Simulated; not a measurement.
Co (nearly hcp (Mg type), P-3m1) at seven volumes, plane-wave PAW r²SCAN, shape and atoms relaxed at each. One row is withheld.

```
V (Å³/atom)  P (GPa)
-----------  -------
9.693          26.27
10.012             ?
10.332          7.21
10.652         -0.01
10.971         -5.86
11.291        -10.62
11.610        -14.76
```

### Question
Fit the shown pressures and predict the withheld one.

### Answer
P = (3/2)B₀(x^(7/2) − x^(5/2))[1 + (3/4)(B′ − 4)(x − 1)] with x = (V₀/V)^(2/3). Least squares on the six rows gives V₀ = 10.654 Å³/atom, B₀ = 216 GPa, B′ = 5.37. At V = 10.012, x = 1.0423 and P = 15.86 GPa. The run itself gave 15.72 GPa.

The cell lies close to space group P6_3/mmc (hcp (Mg type)), the structure of real cobalt, but its layers are slightly paired along c. The pairing grows with volume: the atomic height z is 0.2501 at the smallest volume and 0.2599 at the largest, against 0.25 in hcp. The fit therefore describes this distorted cell, not ideal hcp. The cell was relaxed with r²SCAN under the symmetry of its start. Magnetic state: ferromagnetic, chosen from 5 collinear starts compared on coarse meshes (ties went to the first, and starts can fall back to one state), not a proven ground state. Textbook magnetic order: ferromagnetic. Other orbital occupations within this spin state were not tried.

Potentials: the later of the program's two PAW sets.
